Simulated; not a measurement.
Polymorphs of Cs, each relaxed with PBEsol in a plane-wave PAW code:

A: hcp (Mg type) (P6_3/mmc)
a = b = 5.3404 Å, c = 8.8263 Å, α = β = 90.00°, γ = 120.00°

```csv
atom,site,symmetry,x,y,z
Cs,2c,-6m2,0.3333,0.6667,0.2500
```

B: I4_1/amd
a = b = 5.0230 Å, c = 18.1877 Å, α = β = γ = 90.00°

```csv
atom,site,symmetry,x,y,z
Cs,4b,-4m2,0.0000,0.0000,0.5000
```

Question: Rank these by energy per atom at 0 K (lowest first), as PBEsol gives it.

Answer: A (+0 meV/atom), B (+59 meV/atom)

Not the usual ambient phase: A; B. All cells were relaxed under the symmetry of their starts (and spin orders); stability against distortions was not tested throughout. Spin–orbit coupling is left out wherever it is not named.

Energies hold the estimated change up to a 700 eV cutoff; steps of a few meV lie near the error of the meshes.

Potentials: the earlier of the program's two PAW sets. The files were generated under PBE; for other functionals the program regenerates the frozen cores, and for LDA and PBEsol the local potential too.
